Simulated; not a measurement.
A starting guess for Ca:

```yaml
crystal:
  lattice:
    - [0.00000, 2.79000, 2.79000]
    - [2.79000, 0.00000, 2.79000]
    - [2.79000, 2.79000, 0.00000]
  atoms:
    - { symbol: Ca, position: [0.00000, 0.00000, 0.00000] }
```

**Question.** What pressure does the unnamed program at the PBEsol level (PAW) find here?

**Answer.** -1.1 GPa.

**Question.** Cell and atoms are relaxed under the start's symmetry. What changes?

**Answer.** The volume shrinks by 6.5 % and the energy changes by -10 meV/atom; space group Fm-3m. Structure at the end of this first relaxation, on a coarse k-mesh:
```yaml
crystal:
  lattice:
    - [0.00000, 2.72771, 2.72771]
    - [2.72771, 0.00000, 2.72771]
    - [2.72771, 2.72771, 0.00000]
  atoms:
    - { symbol: Ca, position: [0.00000, 0.00000, 0.00000] }
```

The cell was relaxed with PBEsol under the symmetry of its start.

Potentials: the later of the program's two PAW sets.
